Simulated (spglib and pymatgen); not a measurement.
An unreduced description of a crystal follows.

```cif
data_K4O6Sn4
_chemical_formula_sum 'K4 O6 Sn4'
_space_group_name_H-M_alt 'P 1'
_space_group_IT_number 1
_cell_length_a 8.35688
_cell_length_b 7.23727
_cell_length_c 7.23727
_cell_angle_alpha 109.471
_cell_angle_beta 54.736
_cell_angle_gamma 125.264
loop_
_space_group_symop_operation_xyz
  'x, y, z'
loop_
_atom_site_label
_atom_site_type_symbol
_atom_site_fract_x
_atom_site_fract_y
_atom_site_fract_z
_atom_site_occupancy
K1 K 0.07996 0.63021 0.40416 1
K2 K 0.57996 0.61089 0.42348 1
K3 K 0.56064 0.09157 0.90416 1
K4 K 0.09928 0.11089 0.88484 1
O1 O 0.06199 0.86089 0.15416 1
O2 O 0.31199 0.59292 0.92213 1
O3 O 0.32996 0.84292 0.63619 1
O4 O 0.82996 0.87886 0.67213 1
O5 O 0.34793 0.12886 0.38619 1
O6 O 0.59793 0.36089 0.65416 1
Sn1 Sn 0.07996 0.10237 0.40416 1
Sn2 Sn 0.08848 0.61941 0.90416 1
Sn3 Sn 0.57144 0.11089 0.41268 1
Sn4 Sn 0.57996 0.61089 0.89564 1
```

Find the space group, the conventional cell and the occupied Wyckoff positions.

Cubic, point group 23, Pearson symbol cI28; the primitive cell holds 14 atoms. Sites, in one of the equivalent choices of origin:

Space group I2₁3 (No. 199); a = b = c = 8.357 Å, α = β = γ = 90.00°

```json
[
 {"atom": "K", "site": "8a", "symmetry": ".3.", "x": "0.2403", "y": "0.2403", "z": "0.2403"},
 {"atom": "Sn", "site": "8a", "symmetry": ".3.", "x": "0.0043", "y": "0.0043", "z": "0.0043"},
 {"atom": "O", "site": "12b", "symmetry": "2..", "x": "0.0180", "y": "0.5000", "z": "0.2500"}
]
```

Coordinates from mp-8624 of the Materials Project (computed, not measured). (spglib and pymatgen; tolerance 0.01 Å.)
